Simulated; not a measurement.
Question: Each is relaxed and computed with an electronic-structure code at the PBE level (PAW). Which is the only metal?
A) TiSi2, Fddd (Ti on 8b, Si on 16f)
B) SiO2, rutile
C) SiC, 4H polytype
D) HfSiO4, I4_1/amd (Hf on 4a, Si on 4b, O on 16h)

Answer: A, TiSi2, Fddd (Ti on 8b, Si on 16f). TiSi2: metal; SiC: gap 2.22 eV (indirect); HfSiO4: gap 5.31 eV (indirect); SiO2: gap 5.05 eV (direct). Not the usual ambient phase: SiO2, rutile. All cells were relaxed under the symmetry of their starts (and spin orders); stability against distortions was not tested throughout. Rows with no word on spin ran without spin polarisation. Spin–orbit coupling is left out wherever it is not named.

Potentials: the earlier of the program's two PAW sets.
